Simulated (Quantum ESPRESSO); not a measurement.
# LiBH4 (Ama2) under strain

```yaml
crystal:
  lattice:
    - [6.39517, 0.00000, 0.00000]
    - [0.00000, 2.81584, 2.78950]
    - [0.00000, -2.81584, 2.78950]
  atoms:
    - { symbol: Li, position: [0.50000, 0.00548, 0.00548] }
    - { symbol: Li, position: [0.00000, 0.00548, 0.00548] }
    - { symbol: B, position: [0.75000, 0.51475, 0.98127] }
    - { symbol: B, position: [0.25000, 0.98127, 0.51475] }
    - { symbol: H, position: [0.59484, 0.52733, 0.16323] }
    - { symbol: H, position: [0.40516, 0.16323, 0.52733] }
    - { symbol: H, position: [0.90516, 0.52733, 0.16323] }
    - { symbol: H, position: [0.09484, 0.16323, 0.52733] }
    - { symbol: H, position: [0.75000, 0.73891, 0.77325] }
    - { symbol: H, position: [0.25000, 0.77325, 0.73891] }
    - { symbol: H, position: [0.75000, 0.25641, 0.81095] }
    - { symbol: H, position: [0.25000, 0.81095, 0.25641] }
```
The geometry is a computed Materials Project entry, not a measured one. It is LiBH4 in Ama2; whether this form has been observed was not checked. Stability against distortions was not tested.

Isotropic strain: all lattice vectors are scaled together, so the volume changes by about three times as much; fractional positions kept.

Method: field gradients by PBE PAW (JTH datasets; density from pw.x of a modified build of Quantum ESPRESSO, gradients reconstructed from it by a script), 30 Ha, k-mesh 4×6×6 through Γ. Values are those of the named site's first atom. Cores are frozen. Against all-electron runs on small test molecules, this scheme's |Vzz| missed by +6 % on Li, +19 % on B, −3 to +1 % on H. The structure is static (0 K, no zero-point motion).

Unchanged cell: Vzz H1 (a.u.) = 0.172, Vzz H2 (a.u.) = 0.181, Vzz H3 (a.u.) = 0.178.

Problem. How do these values move along the path (lattice scale factor: 0.98, 1.02)?

Solution. 
| lattice scale factor | Vzz H1 (a.u.) | Vzz H2 (a.u.) | Vzz H3 (a.u.) |
|---|---|---|---|
| 0.98 | 0.193 | 0.203 | 0.200 |
| 1 | 0.172 | 0.181 | 0.178 |
| 1.02 | 0.153 | 0.162 | 0.159 |
